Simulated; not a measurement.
LaInO3 in space group Pnma (No. 62; La on 4c, In on 4b, O on 4c, O on 8d) at seven volumes, plane-wave PAW r²SCAN, shape and atoms relaxed at each. One row is withheld.

| V (Å³/atom) | P (GPa) | gap on the k-mesh (eV) |
|---|---|---|
| 12.809 | 18.55 | 4.20 |
| 13.232 | ? | ? |
| 13.654 | 5.18 | 3.72 |
| 14.076 | 0.00 | 3.50 |
| 14.499 | -4.37 | 3.29 |
| 14.921 | -8.01 | 3.08 |
| 15.343 | -11.03 | 2.89 |

**Question.** Fit the shown pressures and predict the withheld one.

**Answer.** Third-order Birch–Murnaghan: P = (3/2)B₀(x^(7/2) − x^(5/2))[1 + (3/4)(B′ − 4)(x − 1)] with x = (V₀/V)^(2/3). Least squares on the six rows gives V₀ = 14.076 Å³/atom, B₀ = 157.3 GPa, B′ = 4.74. At V = 13.232, x = 1.0421 and P = 11.26 GPa. The run itself gave 11.31 GPa.

**Question.** Do the same for the gap.

**Answer.** A parabola in y = ln(V/V₀) gives E_g = 3.50 + (-7.2)y + (2)y² eV; at y = -0.0618 that is 3.95 eV. The run gave 3.96 eV.

The workflow started from a Materials Project entry (that database holds measured and hypothetical structures alike); the Crystallography Open Database files this formula in space group No. 62, but the cells were not matched. Whether it is the stable phase at ambient conditions was not checked. The r²SCAN relaxation kept the symmetry of its start; its stability against distortions is not shown here. Scalar-relativistic: spin–orbit coupling is off unless named, which matters more the heavier the elements.

Potentials: the later of the program's two PAW sets.
